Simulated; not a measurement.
InSb (wurtzite, P6_3mc) is relaxed with LDA (plane waves, PAW). What lattice parameters of the conventional cell result?

a = 4.547 Å, c = 7.487 Å.

Give the free coordinates with the occupied sites.

In one choice of origin and axes:

```tsv
atom	site	symmetry	x	y	z
In	2b	3m.	0.3333	0.6667	0.4880
Sb	2b	3m.	0.6667	0.3333	0.3620
```

Is it a metal or does it have a gap at this level?

No gap at this level.

The workflow started from a Materials Project entry (that database holds measured and hypothetical structures alike); the Crystallography Open Database copy checked does not list it. It is not the phase usual at ambient conditions (space group No. 216). The LDA relaxation kept the symmetry of its start; of distortions, only those at the zone centre were tested. Spin–orbit coupling is left out wherever it is not named.

Potentials: the later of the program's two PAW sets.
